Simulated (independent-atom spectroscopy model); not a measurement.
Model calculation of the refractive index n = 1 − δ + i β from Henke atomic scattering factors, independent atoms; the tables cover 30 eV to 30 keV.

The intended calculation: Sr₃Tl₅, density 7.959 g/cm³, photon energy 929.7 eV.

Q: This was typed. What does the program do?

```yaml
formula: Sr3Tl5
density: 7.959   # g/cm3
photon_energy: 0.9297   # eV
```

A: It refuses the input: photon energy outside the tables. The energy was typed in keV where eV is read. The sound input gives δ = 1.009e-03 and β = 4.927e-04.
